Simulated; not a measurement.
# Mn, first-principles data

Mn:
```cif
data_Mn4
_chemical_formula_sum 'Mn4'
_space_group_name_H-M_alt 'P 1'
_space_group_IT_number 1
_cell_length_a 4.43017
_cell_length_b 2.79795
_cell_length_c 4.68629
_cell_angle_alpha 90.000
_cell_angle_beta 90.000
_cell_angle_gamma 90.000
loop_
_space_group_symop_operation_xyz
  'x, y, z'
loop_
_atom_site_label
_atom_site_type_symbol
_atom_site_fract_x
_atom_site_fract_y
_atom_site_fract_z
_atom_site_occupancy
Mn1 Mn 0.75000 0.50000 0.18927 1
Mn2 Mn 0.25000 0.50000 0.81073 1
Mn3 Mn 0.75000 0.00000 0.68927 1
Mn4 Mn 0.25000 0.00000 0.31073 1
```
Starting moments (μB, in the order of the atoms Mn Mn Mn Mn): 3.9 3.9 -3.9 -3.9.

Space group Cmcm (No. 63); conventional cell a = 2.7980 Å, b = 4.6863 Å, c = 4.4302 Å, α = β = γ = 90.00°.

Method: r²SCAN+D4 in a plane-wave PAW code. Structure relaxed to zero pressure with the same functional. Other levels are named where they apply.

### Cell and energy

```yaml
volume_per_atom: 14.52 Å³
density: 6.28 g/cm³
```

### Electronic structure

```yaml
electronic_character: metallic (no gap)
Density of states at the Fermi level: 0.62 states/eV per atom (mean over ±0.08 eV)
```

### Magnetism

```yaml
magnetic_order: antiferromagnetic
net_moment: 0.00 μB per atom
```

A made-up cell: these elements were put on the sites of a structure type; neither database checked (COD, Materials Project) lists it. It is not the phase usual at ambient conditions (space group No. 217). The cell was relaxed with r²SCAN+D4 under the symmetry of its start, as lowered by the spin order; its stability against distortions is not shown here. The final state is antiferromagnetic, chosen from 5 collinear starts compared on coarse meshes (ties went to the first, and starts can fall back to one state), not a proven ground state. Other orbital occupations within this spin state were not tried. For itinerant 3d metals, meta-GGAs of the SCAN family and hybrids are commonly reported to give too large moments. The pairwise dispersion correction was not fitted to metals. Point labels and valley counts follow the cell and symmetry of the run, lower than the named group. Axis ratios of metals converge slowly with the k-mesh, so a and c are less sure than the volume.

Potentials: the earlier of the program's two PAW sets. The files were generated under PBE; for other functionals the program regenerates the frozen cores, and for LDA and PBEsol the local potential too.
